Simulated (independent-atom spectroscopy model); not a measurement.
X-ray reflectivity of In₂O₃ / Cr / SiC

Simulated: specular X-ray reflectivity by Parratt recursion with Névot-Croce roughness and Henke factors; no beam divergence or background; θ is the grazing angle of incidence, not 2θ. Photon energy 17479.3 eV; layers from the top.

```tsv
layer	density (g/cm³)	thickness (nm)	roughness of its top (nm)
In₂O₃	6.17	6.57	1
Cr	6.3	2.06	0.43
SiC	3.21	substrate	0.43
```

(θ (°), log₁₀ R): (0.100, -0.02), (0.150, -0.34), (0.200, -1.03), (0.250, -2.26), (0.300, -2.90), (0.350, -2.53), (0.400, -2.79), (0.450, -3.52), (0.500, -4.67), (0.550, -3.96), (0.600, -3.94), (0.650, -4.28), (0.700, -4.84), (0.750, -5.10), (0.800, -5.10), (0.850, -5.27), (0.900, -5.59), (0.950, -5.87), (1.000, -6.00), (1.050, -6.11), (1.100, -6.25), (1.150, -6.38), (1.200, -6.48), (1.250, -6.59), (1.300, -6.70), (1.350, -6.84), (1.400, -6.98), (1.450, -7.13), (1.500, -7.30), (1.550, -7.49), (1.600, -7.68), (1.650, -7.90), (1.700, -8.12), (1.750, -8.36), (1.800, -8.60), (1.850, -8.84)

The reflectivity stays below one half from 0.15° on. Away from its ends the grid shows 2 minima deeper than 0.02 in log₁₀ R, and log₁₀ R is -8.8 at 1.85°.
